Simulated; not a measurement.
A run. Input:

Input:
```yaml
crystal:
  lattice:
    - [1.9884280443, 1.1480194667, 6.6101467664]
    - [-1.9884280443, 1.1480194667, 6.6101467664]
    - [0.0, -2.2960389333, 6.6101467664]
  atoms:
    - { symbol: La, position: [0.7423209432, 0.7423209432, 0.7423209432] }
    - { symbol: La, position: [0.2576790568, 0.2576790568, 0.2576790568] }
    - { symbol: O, position: [0.6227952205, 0.6227952205, 0.6227952205] }
    - { symbol: O, position: [0.3772047795, 0.3772047795, 0.3772047795] }
    - { symbol: F, position: [0.8707498069, 0.8707498069, 0.8707498069] }
    - { symbol: F, position: [0.1292501931, 0.1292501931, 0.1292501931] }
kpoints:
  mp_grid: { grid: [8, 8, 8] }
basis: { xc_grid: 2 }
hamiltonian:
  xc: lda
  pseudopotentials: { kind: paw }
scf:
  occupations: { method: gaussian, width: 0.01 }
relax:
  f_tol: 0.002
  max_steps: 60
  cell: { stress_tol: 0.015 }
output: { eigenvalues: true }
```

Output (shortened):

```
basis.fft_grid_basis auto: the FFT boxes are laid along the combinations [[1, 0, -1], [0, 1, -1], [0, 0, 1]] of the cell's own vectors, 3.977, 3.977 and 6.998 …
Pseudopotential: La, paw, valence charge 11
Pseudopotential: O, paw, valence charge 6
Pseudopotential: F, paw, valence charge 7
Functional definition: SPW92
Crystal: 6 atoms, lattice volume = 90.536 Å³
Basis set: ecut = 420 eV, 1787 PW (Γ), FFT grids on a1−a3, a2−a3, a3, exchange–correlation on 54×54×96 points (8 copies of the dense FFT grid, shifted against one another)
Bands: 30, of which v1, the nominal top of the filled ones, is band 24 counted from 1 (23 counted from 0)
Symmetry: 12 space group operations
Space group: R-3m (ITA 166), of the structure as read, at distance tolerance 4.5e-5 Å
k-points: 65 of 512
SCF iter   1: F=—  HF=-14863.300694 eV  |F-HF|=—  |Δ(HF+E_count)|=         —  Δρ=1.82e-2  dr2=2.60e-1  ethr=1.77e-3  ⟨swp⟩=6.5  Hψ=9046  notcnv=0
preconditioner: auto → Resta (q_TF=auto, 2.454 Å⁻¹)
SCF iter   2: F=—  HF=-14863.243040 eV  |F-HF|=—  |Δ(HF+E_count)|=   5.77e-2  Δρ=6.27e-3  dr2=1.77e-2  ethr=5.41e-4  ⟨swp⟩=3.6  Hψ=4538  notcnv=0  defer=90
SCF iter   3: F=—  HF=-14863.238893 eV  |F-HF|=—  |Δ(HF+E_count)|=   4.15e-3  Δρ=2.09e-3  dr2=2.99e-3  ethr=3.69e-5  ⟨swp⟩=3.8  Hψ=3818  notcnv=0  defer=90
SCF iter   4: F=—  HF=-14863.238450 eV  |F-HF|=—  |Δ(HF+E_count)|=   4.44e-4  Δρ=1.21e-3  dr2=1.01e-3  ethr=6.23e-6  ⟨swp⟩=3.6  Hψ=3786  notcnv=0  defer=90
SCF iter   5: F=—  HF=-14863.238225 eV  |F-HF|=—  |Δ(HF+E_count)|=   2.25e-4  Δρ=1.98e-4  dr2=5.37e-5  ethr=2.10e-6  ⟨swp⟩=2.0  Hψ=3437  notcnv=0  defer=90
SCF iter   6: F=—  HF=-14863.238242 eV  |F-HF|=—  |Δ(HF+E_count)|=   1.69e-5  Δρ=5.09e-5  dr2=2.01e-6  ethr=1.12e-7  ⟨swp⟩=2.5  Hψ=3476  notcnv=0  defer=90
SCF iter   7: F=-14863.238243 eV  HF=-14863.238243 eV  |F-HF|=9.77e-8  |Δ(HF+E_count)|=   9.67e-7  Δρ=9.07e-6  dr2=6.75e-8  ethr=2.08e-10  ⟨swp⟩=12.6  Hψ=11081  notcnv=0
SCF 1 converged in 7 iterations: F = -14863.238243 eV  dr2 = 6.75e-8
relax step   1: F+E_penalty+E_count = -14863.23824270 eV  Δ(F+E_penalty+E_count) = +0.000e0 eV  max|allowed force component| = 5.249e-3 eV/Å  Δτ_max = 0.0000 Å  P = -0.016 GPa  Ω = 90.536 Å³  (7 SCF iters, dr2 threshold 1.00e-7 eV, accepted)
Crystal: 6 atoms, lattice volume = 90.506 Å³
iter 1 solved again at ethr=9.74e-9 eV; its pass at ethr=3.10e-3 eV (dr2=4.68e-6 eV) is discarded
SCF iter   1: F=—  HF=-14863.238382 eV  |F-HF|=—  |Δ(HF+E_count)|=         —  Δρ=7.12e-5  dr2=4.57e-6  ethr=9.74e-9  ⟨swp⟩=2.5  Hψ=12915  notcnv=0
preconditioner: auto → Resta (q_TF=auto, 2.455 Å⁻¹)
SCF iter   2: F=—  HF=-14863.238380 eV  |F-HF|=—  |Δ(HF+E_count)|=   1.13e-6  Δρ=3.81e-5  dr2=1.22e-6  ethr=9.53e-9  ⟨swp⟩=2.0  Hψ=3298  notcnv=0
SCF iter   3: F=—  HF=-14863.238380 eV  |F-HF|=—  |Δ(HF+E_count)|=   3.17e-7  Δρ=1.79e-5  dr2=2.08e-7  ethr=2.53e-9  ⟨swp⟩=2.0  Hψ=3136  notcnv=0
SCF iter   4: F=—  HF=-14863.238380 eV  |F-HF|=—  |Δ(HF+E_count)|=   5.15e-8  Δρ=3.86e-6  dr2=1.36e-8  ethr=4.34e-10  ⟨swp⟩=2.0  Hψ=3380  notcnv=0
SCF iter   5: F=—  HF=-14863.238380 eV  |F-HF|=—  |Δ(HF+E_count)|=  5.17e-10  Δρ=2.28e-6  dr2=3.49e-9  ethr=2.84e-11  ⟨swp⟩=2.0  Hψ=3356  notcnv=0
SCF iter   6: F=-14863.238380 eV  HF=-14863.238380 eV  |F-HF|=2.55e-11  |Δ(HF+E_count)|=  6.55e-10  Δρ=5.66e-7  dr2=2.07e-10  ethr=3.59e-12  ⟨swp⟩=4.7  Hψ=6825  notcnv=0
SCF 2 converged in 6 iterations: F = -14863.238380 eV  dr2 = 2.07e-10
relax step   2: F+E_penalty+E_count = -14863.23838002 eV  Δ(F+E_penalty+E_count) = -1.373e-4 eV  max|allowed force component| = 3.987e-3 eV/Å  Δτ_max = 0.0006 Å  P = +0.020 GPa  Ω = 90.506 Å³  energy of the carried Pulay correction = +1.337e-4 eV  (6 SCF …
Crystal: 6 atoms, lattice volume = 90.517 Å³
iter 1 solved again at ethr=2.47e-9 eV; its pass at ethr=3.10e-3 eV (dr2=1.19e-6 eV) is discarded
SCF iter   1: F=—  HF=-14863.238333 eV  |F-HF|=—  |Δ(HF+E_count)|=         —  Δρ=3.69e-5  dr2=1.19e-6  ethr=2.47e-9  ⟨swp⟩=3.0  Hψ=12385  notcnv=0
preconditioner: auto → Resta (q_TF=auto, 2.455 Å⁻¹)
SCF iter   2: F=—  HF=-14863.238332 eV  |F-HF|=—  |Δ(HF+E_count)|=   3.39e-7  Δρ=1.86e-5  dr2=2.68e-7  ethr=2.47e-9  ⟨swp⟩=2.5  Hψ=3158  notcnv=0
SCF iter   3: F=—  HF=-14863.238332 eV  |F-HF|=—  |Δ(HF+E_count)|=   7.90e-8  Δρ=8.92e-6  dr2=5.91e-8  ethr=5.59e-10  ⟨swp⟩=2.0  Hψ=3222  notcnv=0
SCF iter   4: F=—  HF=-14863.238332 eV  |F-HF|=—  |Δ(HF+E_count)|=   1.19e-8  Δρ=2.28e-6  dr2=5.71e-9  ethr=1.23e-10  ⟨swp⟩=2.0  Hψ=3118  notcnv=0
SCF iter   5: F=-14863.238332 eV  HF=-14863.238332 eV  |F-HF|=7.49e-10  |Δ(HF+E_count)|=  4.18e-11  Δρ=1.44e-6  dr2=1.30e-9  ethr=3.37e-12  ⟨swp⟩=4.5  Hψ=6925  notcnv=0
SCF 3 converged in 5 iterations: F = -14863.238332 eV  dr2 = 1.30e-9
relax step   3: F+E_penalty+E_count = -14863.23833209 eV  Δ(F+E_penalty+E_count) = +4.793e-5 eV  max|allowed force component| = 2.589e-3 eV/Å  Δτ_max = 0.0003 Å  P = +0.005 GPa  Ω = 90.517 Å³  energy of the carried Pulay correction = +8.429e-5 eV  (5 SCF …
Crystal: 6 atoms, lattice volume = 90.525 Å³
iter 1 solved again at ethr=1.81e-9 eV; its pass at ethr=3.10e-3 eV (dr2=8.70e-7 eV) is discarded
SCF iter   1: F=—  HF=-14863.238299 eV  |F-HF|=—  |Δ(HF+E_count)|=         —  Δρ=2.46e-5  dr2=8.56e-7  ethr=1.81e-9  ⟨swp⟩=3.0  Hψ=12298  notcnv=0
preconditioner: auto → Resta (q_TF=auto, 2.455 Å⁻¹)
SCF iter   2: F=—  HF=-14863.238299 eV  |F-HF|=—  |Δ(HF+E_count)|=   1.80e-7  Δρ=1.15e-5  dr2=1.18e-7  ethr=1.78e-9  ⟨swp⟩=2.1  Hψ=2852  notcnv=0
SCF iter   3: F=—  HF=-14863.238299 eV  |F-HF|=—  |Δ(HF+E_count)|=   2.87e-8  Δρ=4.38e-6  dr2=3.54e-8  ethr=2.46e-10  ⟨swp⟩=2.1  Hψ=3124  notcnv=0
SCF iter   4: F=—  HF=-14863.238299 eV  |F-HF|=—  |Δ(HF+E_count)|=   8.81e-9  Δρ=1.44e-6  dr2=2.31e-9  ethr=7.38e-11  ⟨swp⟩=2.0  Hψ=3167  notcnv=0
SCF iter   5: F=—  HF=-14863.238299 eV  |F-HF|=—  |Δ(HF+E_count)|=  3.15e-10  Δρ=1.11e-6  dr2=7.83e-10  ethr=1.00e-12  ⟨swp⟩=5.0  Hψ=7510  notcnv=0
SCF iter   6: F=-14863.238299 eV  HF=-14863.238299 eV  |F-HF|=1.82e-11  |Δ(HF+E_count)|=  1.60e-10  Δρ=1.92e-7  dr2=2.49e-11  ethr=1.00e-12  ⟨swp⟩=4.0  Hψ=6760  notcnv=0
SCF 4 converged in 6 iterations: F = -14863.238299 eV  dr2 = 2.49e-11
relax step   4: F+E_penalty+E_count = -14863.23829897 eV  Δ(F+E_penalty+E_count) = +3.312e-5 eV  max|allowed force component| = 1.148e-3 eV/Å  Δτ_max = 0.0002 Å  P = -0.009 GPa  Ω = 90.525 Å³  energy of the carried Pulay correction = +5.076e-5 eV  (6 SCF …
Crystal: 6 atoms, lattice volume = 90.525 Å³
iter 1 solved again at ethr=1.01e-8 eV; its pass at ethr=3.10e-3 eV (dr2=4.83e-6 eV) is discarded
SCF iter   1: F=—  HF=-14863.238226 eV  |F-HF|=—  |Δ(HF+E_count)|=         —  Δρ=2.13e-6  dr2=5.33e-10  ethr=1.01e-8  ⟨swp⟩=5.0  Hψ=15790  notcnv=0
preconditioner: auto → Resta (q_TF=auto, 2.455 Å⁻¹)
SCF iter   2: F=—  HF=-14863.238227 eV  |F-HF|=—  |Δ(HF+E_count)|=   1.22e-6  Δρ=1.00e-6  dr2=1.24e-10  ethr=1.11e-12  ⟨swp⟩=3.1  Hψ=4957  notcnv=0
SCF iter   3: F=—  HF=-14863.238227 eV  |F-HF|=—  |Δ(HF+E_count)|=  6.00e-11  Δρ=1.88e-7  dr2=8.46e-12  ethr=1.00e-12  ⟨swp⟩=1.0  Hψ=1950  notcnv=0
SCF iter   4: F=-14863.238227 eV  HF=-14863.238227 eV  |F-HF|=0.00e0  |Δ(HF+E_count)|=  7.28e-12  Δρ=4.98e-8  dr2=2.07e-12  ethr=1.00e-12  ⟨swp⟩=7.8  Hψ=9510  notcnv=0
SCF 5 converged in 4 iterations: F = -14863.238227 eV  dr2 = 2.07e-12
relax step   5: F+E_penalty+E_count = -14863.23822697 eV  Δ(F+E_penalty+E_count) = +7.200e-5 eV  max|allowed force component| = 1.144e-3 eV/Å  Δτ_max = 0.0000 Å  P = -0.010 GPa  Ω = 90.525 Å³  stress off target by 1.37e-2 GPa  SCF on the basis re-selected at …
basis re-selected at this cell: Δ(F+E_penalty+E_count) = +7.200e-5 eV, ΔP = -0.001 GPa vs the last step
the relaxation is at rest under the 12 symmetry operations that the run kept from its start: a minimum is not shown …
SCF converged after 4 iterations
Stability not checked: this state was not tested for a lower state beside it, because too few of the mixer's solves of this state at the end of the SCF gave a …
Free energy (F): -14863.238227 eV
Harris-Foulkes:  -14863.238227 eV  (|F-HF|=0.00e0)
Internal energy: -14863.238227 eV  (E = F + TS)
E sigma→0 (E₀):  -14863.238227 eV
Fermi energy:    10.780982 eV
--- Per-component energies (eV) ---
  E_band       = -68.708225
  E_kinetic    = 1149.408077
  E_local      = -2364.136595  (includes V_loc(G=0)·N_el)
  E_nonlocal   = 451.695703
  E_hartree    = 863.296201
  E_xc         = -581.711580
  E_vxc        = -688.414770  (∫ρ·V_xc dr)
  E_paw        = -11158.678082  (= ΣΔE_a)
  E_vpaw       = -343.862034  (= ΣTr[D̂ρ^β])
  E_aug_tail   = 0.008992  (compensation charges beyond the density's cutoff)
  E_ewald      = -3224.186721
  E_core_change = 1.065779  (= ΣΔE_core)
  E_smearing   =  0.000000  (= −TS)
  E_closure    = 0.000000  (closes the sum)
  Σ components = -14863.238227   (vs F -14863.238227, Δ=0.00e0)
  [band-id]    e_kinetic+e_local+e_nonlocal+2·e_hartree+e_vxc+e_vpaw+e_augmentation_tail = -68.708227   (vs E_band -68.708225, Δ=-1.44e-6)
--- Forces (eV/Å), atoms counted from 1 ---
  atom   1  La     0.00000000     0.00000000    -0.00114410
  atom   2  La     0.00000000     0.00000000     0.00114410
  atom   3  O      0.00000000     0.00000000     0.00009470
  atom   4  O      0.00000000     0.00000000    -0.00009470
  atom   5  F      0.00000000     0.00000000    -0.00023624
  atom   6  F      0.00000000     0.00000000     0.00023624
  max |Σ_I F_I| component: 2.31e-18 eV/Å
--- Stress (GPa, compression-positive) ---
       -0.007681       0.000000       0.000000
        0.000000      -0.007681       0.000000
        0.000000       0.000000      -0.013672
  P = ⅓ Tr σ = -0.0097 GPa (-0.097 kbar)
--- Band table (eV; the first three rows and the last of 65) ---
  k-point 0: bands = ["-20.9868", "-20.7494", "-13.4440", "-12.9969", "-7.6623", "-6.5114", "-4.4803", "-4.4803", "-4.2299", "-4.2299", "-4.2114", "-3.2063", "3.8387", "4.0033", "4.0033", "4.7102", "4.7102", "5.1607", "7.2475", "7.2495", "7.2495", "7.3671", …
  k-point 1: bands = ["-20.9570", "-20.7361", "-13.4458", "-13.0371", "-7.7664", "-6.8057", "-4.5214", "-4.3085", "-4.2819", "-4.2293", "-4.1448", "-3.1356", "3.9064", "4.0734", "4.1645", "4.8259", "4.8487", "5.0651", "7.1086", "7.2324", "7.2766", "7.3567", …
  k-point 2: bands = ["-20.8800", "-20.7073", "-13.4492", "-13.1387", "-7.9833", "-7.3469", "-4.6165", "-4.4423", "-4.4040", "-4.2031", "-3.6631", "-2.9492", "4.1316", "4.2326", "4.3971", "4.9927", "5.0497", "5.0777", "6.8020", "7.2517", "7.2942", "7.5515", …
  k-point 64: bands = ["-20.9125", "-20.8292", "-13.4178", "-12.9973", "-7.7195", "-6.5152", "-4.4182", "-4.4182", "-4.2984", "-4.2984", "-4.0344", "-3.3943", "4.1644", "4.1644", "4.1799", "4.6008", "4.6008", "5.1863", "6.8843", "7.2022", "7.2022", "7.3139", …
--- Relaxed structure (4 steps of the walk, 4 accepted, 1 SCFs on fresh bases) ---
  F+E_penalty+E_count = -14863.23822697 eV   max|allowed force component| = 1.144e-3 eV/Å   (the final SCF, on the basis selected at the relaxed cell)
  cell:  # Å, volume = 90.5247 Å³
    - [1.98841024413322, 1.1480091897263898, 6.609434408086252]
    - [-1.98841024413322, 1.1480091897263898, 6.609434408086252]
    - [0.0, -2.296018379402784, 6.609434408094936]
  atoms:
    - { symbol: La, position: [0.7423430631051796, 0.7423430631051796, 0.7423430631051795] }
    - { symbol: La, position: [0.25765693689482055, 0.25765693689482055, 0.2576569368948205] }
    - { symbol: O, position: [0.6227647433718515, 0.6227647433718515, 0.6227647433718514] }
    - { symbol: O, position: [0.3772352566281484, 0.3772352566281484, 0.37723525662814833] }
    - { symbol: F, position: [0.8707236645947848, 0.8707236645947848, 0.8707236645947848] }
    - { symbol: F, position: [0.12927633540521544, 0.12927633540521544, 0.1292763354052154] }
```

Cost: very roughly 40 core-seconds on shared cores.

The first step of the workflow began from a Materials Project structure, measured or hypothetical; the Crystallography Open Database files this formula in space group No. 166, but the cells were not matched. Its standing as an ambient phase is unchecked. The LDA relaxation kept the symmetry of its start; its stability against distortions is not shown here. Scalar-relativistic: spin–orbit coupling is off unless named, which matters more the heavier the elements.

Potentials: the later of the program's two PAW sets.

The program is a plane-wave DFT code.
